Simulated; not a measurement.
MgH2O2:
```cif
data_H2MgO2
_chemical_formula_sum 'Mg1 H2 O2'
_space_group_name_H-M_alt 'P 1'
_space_group_IT_number 1
_cell_length_a 3.14452
_cell_length_b 3.14452
_cell_length_c 4.67663
_cell_angle_alpha 90.000
_cell_angle_beta 90.000
_cell_angle_gamma 120.000
loop_
_space_group_symop_operation_xyz
  'x, y, z'
loop_
_atom_site_label
_atom_site_type_symbol
_atom_site_fract_x
_atom_site_fract_y
_atom_site_fract_z
_atom_site_occupancy
Mg1 Mg 0.00000 0.00000 0.00000 1
H1 H 0.66667 0.33333 0.57303 1
H2 H 0.33333 0.66667 0.42697 1
O1 O 0.66667 0.33333 0.77829 1
O2 O 0.33333 0.66667 0.22171 1
```

Relaxed with r²SCAN.

Which orbitals make up the states near the band edges at the r²SCAN level (PAW)?

Top 1 eV of the valence band: O 2p 98 %. Bottom 1 eV of the conduction band: H 1s 32 %, Mg 3s 28 %, O 2s 26 %, O 2p 10 %. Projections are on Löwdin-orthogonalised atomic valence shells; empty p or d shells of many metals are not among them.

Tabulate the density of states.

States/eV per cell of 5 atoms, in 0.25 eV bins, energy from the valence-band maximum.

| E (eV) | total | O 2p | H 1s | O 2s |
|---|---|---|---|---|
| -7.10 | 0.00 | 0.00 | 0.00 | 0.00 |
| -6.85 | 0.19 | 0.13 | 0.03 | 0.01 |
| -6.60 | 0.42 | 0.29 | 0.07 | 0.02 |
| -6.35 | 0.64 | 0.45 | 0.10 | 0.03 |
| -6.10 | 0.98 | 0.71 | 0.14 | 0.05 |
| -5.85 | 1.77 | 1.31 | 0.24 | 0.08 |
| -5.60 | 3.04 | 2.33 | 0.39 | 0.17 |
| -5.35 | 1.58 | 1.21 | 0.21 | 0.12 |
| -5.10 | 1.61 | 1.19 | 0.22 | 0.15 |
| -4.85 | 1.58 | 1.16 | 0.22 | 0.15 |
| -4.60 | 1.48 | 1.11 | 0.19 | 0.13 |
| -4.35 | 1.03 | 0.78 | 0.13 | 0.09 |
| -4.10 | 0.72 | 0.55 | 0.09 | 0.06 |
| -3.85 | 0.53 | 0.40 | 0.07 | 0.05 |
| -3.60 | 0.34 | 0.26 | 0.04 | 0.03 |
| -3.35 | 0.08 | 0.06 | 0.01 | 0.01 |
| -3.10 | 0.21 | 0.18 | 0.01 | 0.00 |
| -2.85 | 1.01 | 0.86 | 0.02 | 0.02 |
| -2.60 | 1.17 | 1.02 | 0.02 | 0.02 |
| -2.35 | 1.38 | 1.21 | 0.01 | 0.02 |
| -2.10 | 2.08 | 1.90 | 0.03 | 0.03 |
| -1.85 | 3.93 | 3.71 | 0.04 | 0.04 |
| -1.60 | 3.14 | 2.98 | 0.02 | 0.03 |
| -1.35 | 3.36 | 3.23 | 0.02 | 0.02 |
| -1.10 | 4.23 | 4.11 | 0.01 | 0.02 |
| -0.85 | 3.90 | 3.81 | 0.01 | 0.01 |
| -0.60 | 3.16 | 3.10 | 0.00 | 0.01 |
| -0.35 | 2.98 | 2.94 | 0.00 | 0.00 |
| -0.10 | 1.46 | 1.45 | 0.00 | 0.00 |
| 0.15 | 0.00 | 0.00 | 0.00 | 0.00 |
| 0.40 | 0.00 | 0.00 | 0.00 | 0.00 |
| 0.65 | 0.00 | 0.00 | 0.00 | 0.00 |
| 0.90 | 0.00 | 0.00 | 0.00 | 0.00 |
| 1.15 | 0.00 | 0.00 | 0.00 | 0.00 |
| 1.40 | 0.00 | 0.00 | 0.00 | 0.00 |
| 1.65 | 0.00 | 0.00 | 0.00 | 0.00 |
| 1.90 | 0.00 | 0.00 | 0.00 | 0.00 |
| 2.15 | 0.00 | 0.00 | 0.00 | 0.00 |
| 2.40 | 0.00 | 0.00 | 0.00 | 0.00 |
| 2.65 | 0.00 | 0.00 | 0.00 | 0.00 |
| 2.90 | 0.00 | 0.00 | 0.00 | 0.00 |
| 3.15 | 0.00 | 0.00 | 0.00 | 0.00 |
| 3.40 | 0.00 | 0.00 | 0.00 | 0.00 |
| 3.65 | 0.00 | 0.00 | 0.00 | 0.00 |
| 3.90 | 0.00 | 0.00 | 0.00 | 0.00 |
| 4.15 | 0.00 | 0.00 | 0.00 | 0.00 |
| 4.40 | 0.00 | 0.00 | 0.00 | 0.00 |
| 4.65 | 0.00 | 0.00 | 0.00 | 0.00 |
| 4.90 | 0.00 | 0.00 | 0.00 | 0.00 |
| 5.15 | 0.00 | 0.00 | 0.00 | 0.00 |
| 5.40 | 0.03 | 0.00 | 0.01 | 0.01 |
| 5.65 | 0.06 | 0.01 | 0.02 | 0.02 |
| 5.90 | 0.10 | 0.01 | 0.03 | 0.03 |
| 6.15 | 0.13 | 0.02 | 0.04 | 0.03 |
| 6.40 | 0.17 | 0.02 | 0.06 | 0.04 |
| 6.65 | 0.22 | 0.03 | 0.08 | 0.04 |
| 6.90 | 0.30 | 0.05 | 0.12 | 0.05 |
| 7.15 | 0.36 | 0.06 | 0.15 | 0.06 |
| 7.40 | 0.40 | 0.07 | 0.18 | 0.06 |
| 7.65 | 0.45 | 0.08 | 0.20 | 0.06 |
| 7.90 | 0.50 | 0.09 | 0.23 | 0.06 |
| 8.15 | 0.55 | 0.10 | 0.26 | 0.06 |
| 8.40 | 0.60 | 0.10 | 0.28 | 0.06 |
| 8.65 | 0.64 | 0.11 | 0.31 | 0.06 |
| 8.90 | 0.69 | 0.11 | 0.34 | 0.07 |
| 9.15 | 0.82 | 0.13 | 0.40 | 0.07 |
| 9.40 | 0.88 | 0.13 | 0.41 | 0.07 |
| 9.65 | 0.74 | 0.10 | 0.28 | 0.05 |
| 9.90 | 0.70 | 0.09 | 0.24 | 0.05 |

Space group P-3m1. The first step of the workflow began from a Materials Project structure, measured or hypothetical; the Crystallography Open Database files this formula in space group No. 164, but the cells were not matched. Its standing as an ambient phase is unchecked. Symmetry was held in the r²SCAN relaxation; whether a distortion lowers the energy is not shown. A crystal of weakly bound layers computed without a dispersion correction: the cell and the soft elastic constants depend strongly on that.

Potentials: the later of the program's two PAW sets.
